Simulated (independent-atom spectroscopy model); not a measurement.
**Microprobe k-ratios of PdSO₄**

Material: PdSO₄, density 3.694 g/cm³ (from a DFT-relaxed cell). Simulated microprobe data: single-scattering Monte Carlo (8000 tracks, Dirac elastic cross sections, Joy-Luo stopping), k-ratios against notional pure-element standards, absorption on the way out, no fluorescence or Coster-Kronig feeding. H to Be give no line. Absorption of lines under 1 keV comes from tables that are poor there, so their k-ratios are uncertain by tens of per cent; lines near an edge of the matrix are ill-defined too.

Beam 5 keV at normal incidence, take-off angle 52.5°.

| line | mass share (%) | k-ratio | k / mass fraction | escaping fraction | mean depth (nm) |
| --- | --- | --- | --- | --- | --- |
| Pd Lα | 52.6 | 0.405 | 0.77 | 0.99 | 45 |
| S Kα | 15.8 | 0.174 | 1.10 | 0.98 | 56 |
| O Kα | 31.6 | 0.294 | 0.93 | 0.70 | 81 |

Run: 0.18 s of CPU time on 1 thread of Intel(R) Xeon(R) Processor @ 2.60GHz (shared host), peak memory 0.87 GiB. The time includes the standards where they had not yet been cached.
